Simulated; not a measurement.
A starting guess for AgAu:

```yaml
crystal:
  lattice:
    - [2.93850, 0.00000, 0.00000]
    - [0.00000, 2.93850, 0.00000]
    - [0.00000, 0.00000, 3.85153]
  atoms:
    - { symbol: Ag, position: [0.50000, 0.50000, 0.50000] }
    - { symbol: Au, position: [0.00000, 0.00000, 0.00000] }
```

Task: What pressure does r²SCAN in a plane-wave PAW code find here?

Result: 6.5 GPa.

Task: Cell and atoms are relaxed under the start's symmetry. What changes?

Result: The volume grows by 4.4 % and the energy changes by -30 meV/atom; space group P4/mmm. Structure at the end of this first relaxation, on a coarse k-mesh:
```yaml
crystal:
  lattice:
    - [2.87665, 0.00000, 0.00000]
    - [0.00000, 2.87665, 0.00000]
    - [0.00000, 0.00000, 4.19624]
  atoms:
    - { symbol: Ag, position: [0.50000, 0.50000, 0.50000] }
    - { symbol: Au, position: [0.00000, 0.00000, 0.00000] }
```

The start of the workflow was typed in or built on a structure type; neither database checked (COD, Materials Project) lists it. Its standing as an ambient phase is unchecked. The r²SCAN relaxation kept the symmetry of its start; its stability against distortions is not shown here. The run is not spin-polarised. Scalar-relativistic: spin–orbit coupling is off unless named, which matters more the heavier the elements.

Potentials: the earlier of the program's two PAW sets. The files were generated under PBE; for other functionals the program regenerates the frozen cores, and for LDA and PBEsol the local potential too.
